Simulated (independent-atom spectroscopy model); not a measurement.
X-ray fluorescence of MgAu₂F₁₂

Material: MgAu₂F₁₂, density 4.292 g/cm³ (from a DFT-relaxed cell). Calculated with the Sherman equation for a thick sample under monochromatic light: primary fluorescence only, ideal detector. Only a fixed set of main lines is modelled (Kα, Kβ; from Sc Lℓ, Lη, Lα, Lβ1-4,6,15, Lγ1-3; from Gd Mα and Mβ, which are rough), and Siegbahn partners within 80 eV are merged at their weighted mean. Lines under 1 keV or 0.3 % are left out.

Conditions: 20.216 keV photons, incidence 45°, take-off 45° from the surface.

| energy (keV) | assignment | relative intensity | depth (μm) |
| --- | --- | --- | --- |
| 2.121 | Au Mα1,2 | 2.0 | 1.7 |
| 2.203 | Au Mβ | 1.3 | 1.8 |
| 8.494 | Au Lℓ | 4.5 | 10 |
| 9.628 | Au Lα2 | 11.2 | 13 |
| 9.713 | Au Lα1 | 100.0 | 13 |
| 10.309 | Au Lη | 1.9 | 14 |
| 11.160 | Au Lβ6 | 1.7 | 16 |
| 11.205 | Au Lβ4 | 7.9 | 16 |
| 11.443 | Au Lβ1 | 80.0 | 16 |
| 11.583 | Au Lβ2,15 | 26.9 | 17 |
| 11.610 | Au Lβ3 | 9.6 | 17 |
| 13.382 | Au Lγ1 | 12.0 | 12 |
| 13.709 | Au Lγ2 | 1.6 | 13 |
| 13.807 | Au Lγ3 | 1.7 | 11 |

The depth is the 1/e sampling depth of each line in this geometry.

No peak is listed for Mg, F: its lines are not excited, lie outside the range or fall under the cut.
